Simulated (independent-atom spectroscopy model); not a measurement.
# ZnNi₉O₁₀: ion backscattering

Material: ZnNi₉O₁₀, density 6.559 g/cm³ (from a DFT-relaxed cell). Simulated ion backscattering from a thin film (Rutherford cross sections with L'Ecuyer screening, mean atomic weights, no energy loss or resonances); ideal resolution, and atoms about as light as the ion give no peak.

Conditions: 2 MeV ⁴He ions, scattering angle 170°.

| energy (keV) | assignment | relative intensity | kinematic factor | cross section (b/sr) |
| --- | --- | --- | --- | --- |
| 725 | O | 8.1 | 0.3625 | 0.0741 |
| 1525 | Ni | 100.0 | 0.7625 | 1.02 |
| 1568 | Zn | 12.8 | 0.7840 | 1.17 |
